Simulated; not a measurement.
The cell whose phonons are given is a generated cell of Cr: the first start was made by placing the elements on the sites of a structure type, and the end was not matched to a known phase here, so it may be hypothetical. Known forms of Cr include space group No. 229.

Phonons of a relaxed structure of Cr by density-functional perturbation theory (low response-accuracy setting, no LO–TO term) at Γ and zone-boundary points with q components 0 or ½ of the primitive reciprocal vectors. Computed with r2SCAN (plane waves to 500 eV, PAW, scalar-relativistic). Γ-centred k-mesh 22×22×20, Fermi–Dirac smearing 0.05 eV. The values are rounded to 5 cm⁻¹; in metals and narrow-gap cells they move by 10 % and more with mesh and smearing.

```yaml
crystal:
  lattice:
    - [1.18514, -2.25476, 0.00000]
    - [1.18514, 2.25476, 0.00000]
    - [0.00000, 0.00000, 2.25619]
  atoms:
    - { symbol: Cr, position: [0.00000, 0.00000, 0.00000] }
```

Space group Cmmm (No. 65).

Task: Is this structure dynamically stable at those wavevectors?

Result: It is dynamically unstable: imaginary modes at S (½, 0, 0) (235i cm⁻¹), Y (½, ½, 0) (235i cm⁻¹), Z (0, 0, ½) (230i cm⁻¹).

Task: Give the phonon wavenumbers.

Result: 
```json
[
 {"q": "Γ", "wavenumbers (cm⁻¹; i marks imaginary)": "0 (×3)"},
 {"q": "S (½, 0, 0)", "wavenumbers (cm⁻¹; i marks imaginary)": "235i, 150, 330"},
 {"q": "Y (½, ½, 0)", "wavenumbers (cm⁻¹; i marks imaginary)": "235i, 40, 340"},
 {"q": "Z (0, 0, ½)", "wavenumbers (cm⁻¹; i marks imaginary)": "230i, 185i, 330"}
]
```

Task: The atoms are displaced along the most unstable mode at S (½, 0, 0) (largest move 0.15 Å) and cell and atoms are relaxed. What results?

Result: The pattern moves Cr by 1.00 (largest amplitude of each element, relative to the largest of all) and lowers the symmetry to P2/c (No. 13) in a cell of 2 atoms. On relaxation it does not go back: it reaches I4/mmm (No. 139), 0.52 eV/atom below the parent; volume -3.8 %.

Cr has the tetragonal space group I4/mmm (No. 139), Pearson symbol tI2. Lattice parameters: a = b = 2.3398 Å, c = 4.2360 Å, α = β = γ = 90.00°. Cr on 2a is coordinated by 4 Cr at 2.340 Å and 8 Cr at 2.688 Å and 4 Cr at 3.309 Å. (Neighbours: up to the widest gap in distance over summed covalent radii, below 1.35, at either atom.)
(The calculation used a cell of 1 atom; values per cell refer to that cell.)

No spin polarisation in the result. A magnetic state may lie lower.
